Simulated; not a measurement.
Phonons of a relaxed structure of WC by density-functional perturbation theory (low response-accuracy setting, no LO–TO term) at Γ and zone-boundary points with q components 0 or ½ of the primitive reciprocal vectors. All values below come from PBE (plane waves to 420 eV, PAW, scalar-relativistic). Γ-centred k-mesh 18×18×16, Fermi–Dirac smearing 0.05 eV. The values are rounded to 5 cm⁻¹; in metals such as this one they can depend on mesh and smearing, which were not varied here.

```
CELL_PARAMETERS angstrom
      2.92196     0.00000     0.00000
     -1.46098     2.53050     0.00000
      0.00000     0.00000     2.84728
ATOMIC_POSITIONS crystal
  W  0.00000 0.00000 0.00000
  C  0.66667 0.33333 0.50000
```

Space group P-6m2 (No. 187), AFLOW prototype AB_hP2_187_d_a (B_h, as in WC).

Question: Is this structure dynamically stable at those wavevectors?

Answer: No instability shows at these points (nothing beyond 15i cm⁻¹, the threshold used here). Other wavevectors were not sampled, so this does not prove stability.

Question: Give the phonon wavenumbers.

Answer: 
| q | wavenumbers (cm⁻¹; i marks imaginary) |
|---|---|
| Γ | 0 (×3), 565, 595 (×2) |
| M (½, 0, 0) | 165, 185, 260, 590, 625, 685 |
| A (0, 0, ½) | 175 (×2), 280, 530 (×2), 735 |
| L (½, 0, ½) | 205, 230, 245, 620, 650, 680 |

No spin polarisation in the result.
